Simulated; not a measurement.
**zincblende-structured RaTe**

The computed numbers are results of PBEsol, scalar-relativistic (no spin polarisation) in a plane-wave PAW code at 600 eV, Γ-centred 8×8×8 mesh, 0.05 eV Gaussian smearing; PAW files: the program's generated set soft_2.

Space group F-43m (No. 216). a = 7.915 Å, b = 7.915 Å, c = 7.915 Å, α = 90.00°, β = 90.00°, γ = 90.00°
```csv
atom,site,symmetry,x,y,z
Ra,4a,-43m,0.0000,0.0000,0.0000
Te,4d,-43m,0.2500,0.2500,0.7500
```

This is a trial structure: the heavier alkaline earths' oxides and chalcogenides take the rock-salt structure.

The run used a cell of 2 atoms; the mesh refers to it.

```json
{
  "Volume": "61.99 Å³/atom",
  "Band gap": "2.03 eV",
  "Smallest direct gap": "2.57 eV",
  "Bulk modulus (Birch–Murnaghan)": "18.8 GPa",
  "Pressure derivative B0′": "4.2",
  "Elastically stable": "barely (least eigenvalue 1.1 GPa), so the shear moduli are uncertain"
}
```

Task: Fill in the formation energy from the elements (0 K, uncorrected) (PBEsol).

Result: -1.34 eV/atom.

Task: What does PBEsol give for the shear modulus (Hill)?

Result: 1.6 GPa.

Formal charges Ra²⁺, Te²⁻ balance and leave closed shells on every ion, so a band insulator is expected, and the gap is 2.03 eV.

Within 0.6 eV of the edges the projected states are 97 % Te 5p at the top of the valence band and 78 % Ra 7s at the bottom of the conduction band. Crossing the gap moves an electron from the anion's filled p shell to the metal's empty orbitals, as in polar semiconductors.

Kohn–Sham gaps of semilocal functionals lie under measured ones, often by a third or more. No spin–orbit coupling, a notable omission for heavy elements.

Wall times with 2 atoms in the input, where recorded: PBEsol single point (5 runs), 3.9 to 17 s each; PBEsol elastic-constant run, 87 s. They ran on 4 threads (processor not recorded). The times give a sense of scale, and aren't a controlled comparison. The program was a development build.
